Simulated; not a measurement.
A: YB12 (space group Fm-3m), a = b = c = 7.4575 Å, α = β = γ = 90.00°
B: hypothetical Pd (diamond), a = b = c = 5.685 Å, α = β = γ = 90.00°
C: hypothetical Au (diamond), a = 6.025 Å, b = 6.025 Å, c = 6.025 Å, α = 90.00°, β = 90.00°, γ = 90.00°

Scan: energy against volume (even scaling of the relaxed cell, symmetry kept). All come from one method, each on a k mesh of its own. All were relaxed with their symmetry unable to fall. Au was placed on the diamond prototype; in this space group it isn't among the measured cells at hand, so it is a hypothetical phase, unless it forms under other conditions; the measured ambient cells at hand have space group No. 225. Pd is run without spin polarisation. Pd was placed on the diamond prototype; in this space group it isn't among the measured cells at hand, so it is a hypothetical phase, unless it forms under other conditions; the measured ambient cells at hand have space group No. 225. Spin-orbit coupling is left out. YB12 is run without spin polarisation.

Task: Rank these by bulk modulus (fitted) (lowest first), as PBEsol (plane waves to 420 eV, PAW, scalar-relativistic) gives it.

Result: C (68.7 GPa), B (83.6 GPa), A (224 GPa)

(A scan under strain: stresses follow from slopes of the energy per volume, elastic moduli from its curvatures.)
